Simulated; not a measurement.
## NaAl3: what changed settings do

All trials start from this input:

```yaml
crystal:
  lattice:
    - [-2.187721, 2.187721, 3.980206]
    - [2.187721, -2.187721, 3.980206]
    - [2.187721, 2.187721, -3.980206]
  atoms:
    - { symbol: Na, position: [0.0, 0.0, 0.0] }
    - { symbol: Al, position: [0.75, 0.25, 0.5] }
    - { symbol: Al, position: [0.25, 0.75, 0.5] }
    - { symbol: Al, position: [0.5, 0.5, 0.0] }
basis:
  ecutwfc: 420
kpoints:
  mp_grid: { grid: [6, 6, 6] }
hamiltonian:
  xc: pbe
scf:
  occupations: { method: gaussian, width: 0.1 }
output:
  forces: true
  stress: true
  eigenvalues: true
```

Command:

```bash
dft run input.yaml --threads 1 --pin off --max-ram 1331MiB --backend cpu --events-out ev --progress --plain --runs-dir out
```

The run converges in 6 SCF iterations on 30 irreducible k-points: pressure -0.10 GPa, no gap.

The inputs are trials, many of them unsound on purpose. Their numbers show the effect of the settings and aren't properties of the material. Each trial's input is given as a difference from the reference's; energies are extrapolated to zero smearing where there is one, and pressure is positive in compression.

Trial 1:

```diff
 kpoints:
-  mp_grid: { grid: [6, 6, 6] }
+  mp_grid: { grid: [2, 2, 2], shift: [0.25, 0.25, 0.25] }
 output:
+  populations: true
```

How does this run end?

The run converges in 6 SCF iterations on 2 irreducible k-points: energy 186 meV per atom below the reference, pressure -0.71 GPa, no gap.

Trial 2 (atoms moved):

```diff
 crystal:
   atoms:
-    - { symbol: Na, position: [0.0, 0.0, 0.0] }
-    - { symbol: Al, position: [0.75, 0.25, 0.5] }
-    - { symbol: Al, position: [0.25, 0.75, 0.5] }
-    - { symbol: Al, position: [0.5, 0.5, 0.0] }
+    - { symbol: Na, position: [0.0249798029, 0.0054921075, 0.0432213804] }
+    - { symbol: Al, position: [0.756920582, 0.2405826742, 0.4988454074] }
+    - { symbol: Al, position: [0.2482110224, 0.7219760166, 0.4571673442] }
+    - { symbol: Al, position: [0.5465305366, 0.5719240052, 0.0338843227] }
 basis:
+  ecutrho_ratio: 6
+  precision: f64
 kpoints:
-  mp_grid: { grid: [6, 6, 6] }
+  mp_grid: { grid: [2, 2, 2], shift: [0, 0, 0.5] }
 hamiltonian:
-  xc: pbe
+  xc: rpbe
 scf:
-  occupations: { method: gaussian, width: 0.1 }
+  occupations: { method: gaussian, width: 0.55 }
```

How does this run end?

The run converges in 6 SCF iterations on 4 irreducible k-points: pressure 3.41 GPa, largest force 1.383 eV/Å, no gap. Forces of RPBE on these PAW sets can be off by 10 %.

Trial 3:

```diff
-basis:
-  ecutwfc: 420
+basis: {}
 kpoints:
+  band_path: { path: ["Γ", Q, X], npoints: 5 }
 scf:
+  max_iter: 70
```

How does this run end?

The program refuses the input:

```text
Error: invalid value for `kpoints.band_path.path`: band-path label `Q` is not a tabulated point of the BCT2 Brillouin zone — supply the fractional reciprocal coordinate `[kx, ky, kz]` instead
```

Next try, with these keys changed back:

```diff
 kpoints:
-  band_path: { path: ["Γ", Q, X], npoints: 5 }
```

The run converges in 6 SCF iterations on 30 irreducible k-points: the reference's energy to 0.01 meV per atom, pressure -0.10 GPa, no gap.

Trial 4 (volume scaled):

```diff
 crystal:
   lattice:
-    - [-2.187721, 2.187721, 3.980206]
-    - [2.187721, -2.187721, 3.980206]
-    - [2.187721, 2.187721, -3.980206]
+    - [-2.0852809045, 2.0852809045, 3.7938327456]
+    - [2.0852809045, -2.0852809045, 3.7938327456]
+    - [2.0852809045, 2.0852809045, -3.7938327456]
-basis:
-  ecutwfc: 420
+basis: {}
 hamiltonian:
+  pseudopotentials: { kind: nc }
```

What does the program give?

The run converges in 6 SCF iterations on 30 irreducible k-points: at 1197 eV, the cutoff that these potentials take when none is typed, pressure 9.60 GPa, no gap.

Trial 5:

```diff
 basis:
-  ecutwfc: 420
+  ecutwfc: 460
+  ecutrho_ratio: 5
 kpoints:
-  mp_grid: { grid: [6, 6, 6] }
+  mp_grid: { grid: [4, 4, 4], shift: [0.5, 0.5, 0.5] }
 scf:
+  eigensolver: { kind: davidson }
+  convergence: { dr2_threshold: "1e-5 eV" }
+  max_iter: 58
```

How does this run end?

The run converges in 6 SCF iterations on 11 irreducible k-points: energy 5.03 meV per atom above the reference, pressure 0.08 GPa, no gap. It warns that the SCF threshold is loose for the forces; that the SCF threshold is loose for the stress.

Trial 6 (volume scaled):

```diff
 crystal:
   lattice:
-    - [-2.187721, 2.187721, 3.980206]
-    - [2.187721, -2.187721, 3.980206]
-    - [2.187721, 2.187721, -3.980206]
+    - [-2.1292937335, 2.1292937335, 3.8739069991]
+    - [2.1292937335, -2.1292937335, 3.8739069991]
+    - [2.1292937335, 2.1292937335, -3.8739069991]
```

What happens?

The run converges in 6 SCF iterations on 30 irreducible k-points: energy 19.7 meV per atom above the reference, pressure 4.68 GPa, no gap.

Trial 7 (volume scaled):

```diff
 crystal:
   lattice:
-    - [-2.187721, 2.187721, 3.980206]
-    - [2.187721, -2.187721, 3.980206]
-    - [2.187721, 2.187721, -3.980206]
+    - [-2.0980449923, 2.0980449923, 3.8170549474]
+    - [2.0980449923, -2.0980449923, 3.8170549474]
+    - [2.0980449923, 2.0980449923, -3.8170549474]
 basis:
-  ecutwfc: 420
+  ecutwfc: 290
+  ecutrho_ratio: 12
 hamiltonian:
-  xc: pbe
+  xc: pbesol
 scf:
+  n_extra_bands: 20
+  max_iter: 30
+  convergence: { dr2_threshold: "1e-7 eV" }
```

What happens?

The run converges in 6 SCF iterations on 30 irreducible k-points: pressure 6.81 GPa, no gap. It warns that the cutoff lies under the recommended one, 420 eV for these potentials; that the SCF threshold is loose for the stress.

Wall time of the runs with 4 atoms in the input, where recorded: RPBE single point, 2.8 s; PBE single point (6 runs), 1.5 to 11 s each; PBEsol single point, 4 s. They ran on one thread (processor not recorded). Each time covers all that its run computed. The program was a development build.
